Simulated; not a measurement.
Clean, relaxed (100) surface of InP, space group Fm-3m (No. 225) (top face towards +c; atoms held fixed, by place in the list: 1, 2):

```
CELL_PARAMETERS angstrom
3.86019 0.00000 0.00000
0.00000 3.86019 0.00000
0.00000 0.00000 22.45913
ATOMIC_POSITIONS crystal
In 0.50000 0.50000 0.37847
P 0.00000 0.00000 0.37847
In 0.00000 0.00000 0.50047
P 0.50000 0.50000 0.49804
In 0.50000 0.50000 0.61633
P 0.00000 0.00000 0.62316
```

Theory: DFT PBEsol, scalar-relativistic, plane waves, PAW. Cutoff 420 eV; k points 8×8×1 on the computed 6-atom cell (Γ-centred); Gaussian smearing, width 0.10 eV; no spin polarisation. A dipole correction removes the field between periodic images along c.

Mg (atom) is adsorbed on the top face, one adsorbate per 14.9 Å², and relaxed from 3 starting sites (fractions of a and b). The adsorption energy is E(slab + adsorbate) − E(slab) − E(free adsorbate, spin-polarised where open-shell). Heights count from the highest slab atom after relaxation. Δφ is the top face's. Δp counts per cell along +c. Bonded neighbours lie within 1.25 times the sum of covalent radii (1.35 for H) and, on that scale, within 12 % of the closest. With the adsorbate the cell is lengthened along c to keep the vacuum.

```tsv
start	ends at	E_ads (eV)	height (Å)	shortest contact	Δφ (eV)	Δp (e·Å)
top (P) at (0.00, 0.00)	(0.00, 0.00), 1 bonded neighbour (P)	-1.44	2.50	Mg–P 2.50 Å	-0.75	+0.045
hollow (P-P) at (0.00, 0.50)	(0.00, 0.50), 4 bonded neighbours (In and P), largest slab move 0.7 Å	-1.74	1.71	Mg–P 2.58 Å	-1.19	+0.065
bridge (In-P) at (0.75, 0.25)	(0.84, 0.16), 2 bonded neighbours (In and P)	-1.47	2.36	Mg–P 2.53 Å	-0.79	+0.044
```

Among the sites tried, the lowest end comes from the hollow (P-P) at (0.00, 0.50) start; other sites may lie lower.

Each end is the local minimum or symmetric point that its start leads to. The slab is only 5.5 Å thick, so the energies aren't converged with thickness.

For at least one of the starts the bottom face's work function also shifts by over 0.1 eV: the slab is too thin to screen the adsorbate, so the work functions aren't converged with thickness.

The reference crystal is the rock-salt form of InP, which isn't its usual structure.

Wall-clock times, where recorded: PBEsol cell relaxation (2 atoms), 14 s on 2 threads; PBEsol single point, 30 s on one thread; PBEsol relaxation (4 runs, 6 to 7 atoms), 31 s to 2.8 min each on 2 threads. They ran on various AMD EPYC, Arm Neoverse and Intel Xeon processors (where recorded). Launch command of the longest: `dft run input.yaml --threads 2 --pin off --max-ram 5120MiB --backend cpu --events-out ev --progress --plain --runs-dir out`. Each time covers all that its run computed. Some hosts were shared with other jobs. The program was a development build.
